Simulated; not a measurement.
ZrS₂ (CdI2 type, space group No. 164) at seven volumes, LDA in a plane-wave PAW code, shape and atoms relaxed at each. One row is withheld.

| V (Å³/atom) | P (GPa) |
|---|---|
| 19.198 | 5.06 |
| 19.831 | 2.90 |
| 20.464 | 1.24 |
| 21.096 | 0.00 |
| 21.729 | -0.83 |
| 22.362 | -1.28 |
| 22.995 | ? |

Question: Fit the shown pressures and predict the withheld one.

Answer: P = (3/2)B₀(x^(7/2) − x^(5/2))[1 + (3/4)(B′ − 4)(x − 1)] with x = (V₀/V)^(2/3). Least squares on the six rows gives V₀ = 21.119 Å³/atom, B₀ = 32.5 GPa, B′ = 11.26. At V = 22.995, x = 0.9448 and P = -1.63 GPa. The run itself gave -1.55 GPa.

Space group P-3m1 (CdI2 type). The LDA relaxation kept the symmetry of its start. The run is not spin-polarised. A crystal of weakly bound layers computed without a dispersion correction: the cell and the soft elastic constants depend strongly on that.

Potentials: the later of the program's two PAW sets.
